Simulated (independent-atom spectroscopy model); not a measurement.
X-ray reflectivity of TaN / Al₂O₃ / In / SrTiO₃

Simulated: specular X-ray reflectivity by Parratt recursion with Névot-Croce roughness and Henke factors; no beam divergence or background; θ is the grazing angle of incidence, not 2θ. Photon energy 8047.8 eV; layers from the top.

| layer | density (g/cm³) | thickness (nm) | roughness of its top (nm) |
| --- | --- | --- | --- |
| TaN | 12.33 | 55.7 | 0.92 |
| Al₂O₃ | 3.73 | 4.96 | 0.17 |
| In | 6.37 | 10.3 | 0.35 |
| SrTiO₃ | 5.12 | substrate | 0.38 |

```tsv
θ (°)	log₁₀ R
0.06	-0.01
0.07	-0.01
0.08	-0.01
0.09	-0.01
0.1	-0.02
0.11	-0.02
0.12	-0.02
0.13	-0.02
0.14	-0.02
0.15	-0.02
0.16	-0.03
0.17	-0.03
0.18	-0.03
0.19	-0.03
0.2	-0.03
0.21	-0.04
0.22	-0.04
0.23	-0.04
0.24	-0.04
0.25	-0.05
0.26	-0.05
0.27	-0.05
0.28	-0.06
0.29	-0.06
0.3	-0.06
0.31	-0.07
0.32	-0.07
0.33	-0.08
0.34	-0.08
0.35	-0.09
0.36	-0.09
0.37	-0.10
0.38	-0.11
0.39	-0.12
0.4	-0.14
0.41	-0.16
0.42	-0.19
0.43	-0.23
0.44	-0.30
0.45	-0.41
```

The reflectivity stays below one half from 0.45° on. Away from its ends the grid shows no minima deeper than 0.02 in log₁₀ R, and log₁₀ R is -0.4 at 0.45°.
